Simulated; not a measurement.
A run. Input:

Input:
```yaml
crystal:
  lattice:
    - [9.5007442132, 0.0, 0.0]
    - [-4.7503721066, 8.1464216272, 0.0]
    - [0.0, 0.0, 26.0]
  periodic: [true, true, false]
  atoms:
    - { symbol: C, position: [0.1512715967, 0.0, 0.5] }
    - { symbol: C, position: [0.1512715967, 0.1512715967, 0.5] }
    - { symbol: C, position: [0.0, 0.1512715967, 0.5] }
    - { symbol: C, position: [0.8487284033, 0.0, 0.5] }
    - { symbol: C, position: [0.8487284033, 0.8487284033, 0.5] }
    - { symbol: C, position: [0.0, 0.8487284033, 0.5] }
    - { symbol: C, position: [0.2991687654, 0.0, 0.5] }
    - { symbol: C, position: [0.2991687654, 0.2991687654, 0.5] }
    - { symbol: C, position: [0.0, 0.2991687654, 0.5] }
    - { symbol: C, position: [0.7008312346, 0.0, 0.5] }
    - { symbol: C, position: [0.7008312346, 0.7008312346, 0.5] }
    - { symbol: C, position: [0.0, 0.7008312346, 0.5] }
    - { symbol: C, position: [0.4290785259, 0.0, 0.5] }
    - { symbol: C, position: [0.4290785259, 0.4290785259, 0.5] }
    - { symbol: C, position: [0.0, 0.4290785259, 0.5] }
    - { symbol: C, position: [0.5709214741, 0.0, 0.5] }
    - { symbol: C, position: [0.5709214741, 0.5709214741, 0.5] }
    - { symbol: C, position: [0.0, 0.5709214741, 0.5] }
kpoints:
  mp_grid: { grid: [6, 6, 1] }
hamiltonian:
  xc: r2scan
  dispersion: d4
  pseudopotentials: { kind: paw }
scf:
  occupations: { method: gaussian, width: 0.005 }
relax:
  f_tol: 0.005
  max_steps: 150
output:
  eigenvalues: true
  stress: true
  write_potential: true
  volumetric_format: []
```

Output (shortened):

```
WARN output.stress: scf.convergence.dr2_threshold = 2.5e-8 eV (the default of a walk held to its f_tol) is looser than the 1.8e-9 eV advised for a printed …
Pseudopotential: C, paw, valence charge 4
Functional definition: r2SCAN
Crystal: 18 atoms, lattice volume = 2012.324 Å³
Basis set: ecut = 500 eV, 51039 PW (Γ), exchange–correlation on 288×288×768 points (64 copies of the dense FFT grid, shifted against one another)
Bands: 54, of which v1, the nominal top of the filled ones, is band 36 counted from 1 (35 counted from 0)
Symmetry: 8 space group operations
Space group: Cmmm (ITA 65), of the structure as read, at distance tolerance 1.3e-4 Å
k-points: 13 of 36
SCF 1 converged in 9 iterations: F = -4515.566051 eV  dr2 = 7.18e-8
relax step   1: F+E_penalty+E_count = -4515.56605054 eV  Δ(F+E_penalty+E_count) = +0.000e0 eV  max|allowed force component| = 5.687e-1 eV/Å  Δτ_max = 0.0000 Å  (9 SCF iters, dr2 threshold 6.25e-7 eV, accepted)
Crystal: 18 atoms, lattice volume = 2012.324 Å³
SCF 2 converged in 5 iterations: F = -4515.571929 eV  dr2 = 3.18e-6
relax step   2: F+E_penalty+E_count = -4515.57192906 eV  Δ(F+E_penalty+E_count) = -5.879e-3 eV  max|allowed force component| = 9.166e-2 eV/Å  Δτ_max = 0.0052 Å  (5 SCF iters, dr2 threshold 2.02e-5 eV, accepted)
Crystal: 18 atoms, lattice volume = 2012.324 Å³
SCF 3 converged in 6 iterations: F = -4515.573121 eV  dr2 = 6.07e-8
relax step   3: F+E_penalty+E_count = -4515.57312124 eV  Δ(F+E_penalty+E_count) = -1.192e-3 eV  max|allowed force component| = 5.538e-2 eV/Å  Δτ_max = 0.0046 Å  (6 SCF iters, dr2 threshold 5.25e-7 eV, accepted)
Crystal: 18 atoms, lattice volume = 2012.324 Å³
SCF 4 converged in 4 iterations: F = -4515.573278 eV  dr2 = 1.59e-7
relax step   4: F+E_penalty+E_count = -4515.57327799 eV  Δ(F+E_penalty+E_count) = -1.568e-4 eV  max|allowed force component| = 5.031e-2 eV/Å  Δτ_max = 0.0017 Å  (4 SCF iters, dr2 threshold 1.92e-7 eV, accepted)
Crystal: 18 atoms, lattice volume = 2012.324 Å³
SCF 5 converged in 5 iterations: F = -4515.573421 eV  dr2 = 2.59e-7
relax step   5: F+E_penalty+E_count = -4515.57342100 eV  Δ(F+E_penalty+E_count) = -1.430e-4 eV  max|allowed force component| = 4.436e-3 eV/Å  Δτ_max = 0.0021 Å  (5 SCF iters, dr2 threshold 9.24e-7 eV, accepted)
Crystal: 18 atoms, lattice volume = 2012.324 Å³
SCF 6 converged in 3 iterations: F = -4515.573421 eV  dr2 = 1.38e-8
relax step   6: F+E_penalty+E_count = -4515.57342113 eV  Δ(F+E_penalty+E_count) = -1.303e-7 eV  max|allowed force component| = 4.185e-3 eV/Å  Δτ_max = 0.0000 Å  (3 SCF iters, accepted)
Crystal: 18 atoms, lattice volume = 2012.324 Å³
SCF 7 converged in 2 iterations: F = -4515.573421 eV  dr2 = 6.75e-9
WARN: The output density's exchange-correlation potential varies sharply where the density is thin …
SCF converged after 2 iterations
Stability not checked: this state was not tested for a lower state beside it, because too few of the mixer's solves of this state at the end of the SCF gave a …
Free energy (F): -4515.573421 eV
Harris-Foulkes:  -4515.573421 eV  (|F-HF|=6.68e-10)
Internal energy: -4515.573421 eV  (E = F + TS)
E sigma→0 (E₀):  -4515.573421 eV
Fermi energy:    -5.194750 eV
--- Per-component energies (eV) ---
  E_band       = -1018.608464
  E_kinetic    = 1596.693228
  E_local      = -39829.349050  (includes V_loc(G=0)·N_el)
  E_nonlocal   = 491.087289
  E_hartree    = 18964.320143
  E_xc         = -830.173704
  E_vxc        = -1153.102359  (∫ρ·V_xc dr)
  E_paw        = -1815.954110  (= ΣΔE_a)
  E_vpaw       = -121.594124  (= ΣTr[D̂ρ^β])
  E_aug_tail   = 0.000086  (compensation charges beyond the density's cutoff)
  E_vtau       = 69.015001  (kinetic-family band-sum trace: ∫τ·v_τ [+ j·A + Jᵃ·Aᵃ] dr)
  E_ewald      = 16908.658725
  E_disp       = -0.410101  (pairwise vdW)
  E_core_change = -0.445927  (= ΣΔE_core)
  E_smearing   =  0.000000  (= −TS)
  E_closure    = 0.000000  (closes the sum)
  Σ components = -4515.573421   (vs F -4515.573421, Δ=0.00e0)
--- Forces (eV/Å), atoms counted from 1 ---
  atom   1  C     -0.00282510     0.00000000     0.00000000
  atom   2  C      0.00040068     0.00415818     0.00000000
  atom   3  C     -0.00040068     0.00415818     0.00000000
  atom   4  C      0.00282510     0.00000000     0.00000000
  atom   5  C     -0.00040068    -0.00415818     0.00000000
  atom   6  C      0.00040068    -0.00415818     0.00000000
  atom   7  C      0.00419396     0.00000000     0.00000000
  atom   8  C      0.00019665     0.00024271     0.00000000
  atom   9  C     -0.00019665     0.00024271     0.00000000
  atom  10  C     -0.00419396     0.00000000     0.00000000
  atom  11  C     -0.00019665    -0.00024271     0.00000000
  atom  12  C      0.00019665    -0.00024271     0.00000000
  atom  13  C     -0.00377111     0.00000000     0.00000000
  atom  14  C      0.00013688     0.00034573     0.00000000
  atom  15  C     -0.00013688     0.00034573     0.00000000
  atom  16  C      0.00377111     0.00000000     0.00000000
  atom  17  C     -0.00013688    -0.00034573     0.00000000
  atom  18  C      0.00013688    -0.00034573     0.00000000
  max |Σ_I F_I| component: 1.30e-18 eV/Å
--- 2D stress c σ (N/m, compression-positive) ---
       -1.578629       0.000000       0.000000
        0.000000      -0.688562       0.000000
        0.000000       0.000000       0.000000
  P = ½ c Tr σ = -1.1336 N/m
--- Band table (eV; the first three rows and the last of 13) ---
  k-point 0: bands = ["-24.6342", "-22.7510", "-22.7471", "-21.9563", "-21.9332", "-21.6730", "-20.2798", "-19.3550", "-19.3270", "-19.2081", "-19.1828", "-17.7534", "-15.8366", "-15.8313", "-15.6753", "-14.9860", "-14.1199", "-13.7272", "-13.6152", …
  k-point 1: bands = ["-24.6303", "-22.8096", "-22.7699", "-21.8951", "-21.8813", "-21.5803", "-20.4180", "-19.6931", "-19.5574", "-18.9719", "-18.8133", "-17.5712", "-16.3063", "-15.8971", "-15.3117", "-15.1191", "-14.1113", "-13.6912", "-13.5125", …
  k-point 2: bands = ["-24.6225", "-22.9044", "-22.8093", "-21.8644", "-21.7070", "-21.3163", "-20.7029", "-20.1519", "-19.6479", "-18.8617", "-18.2679", "-17.1327", "-16.8936", "-16.1396", "-15.3185", "-15.0448", "-14.0939", "-13.6094", "-13.3415", …
  k-point 12: bands = ["-24.6193", "-22.9181", "-22.8501", "-21.8150", "-21.6283", "-21.2513", "-20.7246", "-20.2922", "-19.9020", "-18.5596", "-18.0884", "-17.3348", "-16.7457", "-16.2508", "-15.6544", "-14.8120", "-14.0866", "-13.4651", "-13.3715", …
  ° read free of the cell's end (the report's vacuum.weakly_bound_levels)
--- Relaxed structure (6 steps of the walk, 6 accepted, 0 SCFs on fresh bases) ---
  F+E_penalty+E_count = -4515.57342113 eV   max|allowed force component| = 4.185e-3 eV/Å
  cell:  # Å, volume = 2012.3238 Å³
    - [9.5007442132, 0.0, 0.0]
    - [-4.7503721066, 8.1464216272, 0.0]
    - [0.0, 0.0, 26.0]
  atoms:
    - { symbol: C, position: [0.15189203749885385, 0.0, 0.49999999999999994] }
    - { symbol: C, position: [0.1510144136813908, 0.1511942991884788, 0.49999999999999994] }
    - { symbol: C, position: [0.00017988550708800122, 0.1511942991884788, 0.49999999999999994] }
    - { symbol: C, position: [0.848107962501146, 0.0, 0.49999999999999994] }
    - { symbol: C, position: [0.8489855863186093, 0.8488057008115212, 0.49999999999999994] }
    - { symbol: C, position: [-0.00017988550708814, 0.8488057008115212, 0.49999999999999994] }
    - { symbol: C, position: [0.2998495356446173, 0.0, 0.49999999999999994] }
    - { symbol: C, position: [0.2984651063731485, 0.2999489193339131, 0.49999999999999994] }
    - { symbol: C, position: [0.00148381296076458, 0.2999489193339131, 0.49999999999999994] }
    - { symbol: C, position: [0.7001504643553826, 0.0, 0.49999999999999994] }
    - { symbol: C, position: [0.7015348936268513, 0.7000510806660867, 0.49999999999999994] }
    - { symbol: C, position: [-0.0014838129607646633, 0.7000510806660867, 0.49999999999999994] }
    - { symbol: C, position: [0.4291293137764536, 0.0, 0.49999999999999994] }
    - { symbol: C, position: [0.42880650972044054, 0.4292613029587869, 0.49999999999999994] }
    - { symbol: C, position: [0.0004547932383463793, 0.4292613029587869, 0.49999999999999994] }
    - { symbol: C, position: [0.5708706862235465, 0.0, 0.49999999999999994] }
    - { symbol: C, position: [0.5711934902795595, 0.570738697041213, 0.49999999999999994] }
    - { symbol: C, position: [-0.00045479323834640706, 0.570738697041213, 0.49999999999999994] }
```

Cost: very roughly 26 core-minutes on shared cores.

This run is a variant of the relaxed cell: strain +1 % along x, +0 % along y, atoms relaxed.

The layer was typed in or built on a layer type; whether it exists free-standing was not checked. It is flat by the symmetry kept. The strained cell keeps its size and symmetry.

Potentials: the later of the program's two PAW sets.

The program is a plane-wave DFT code.
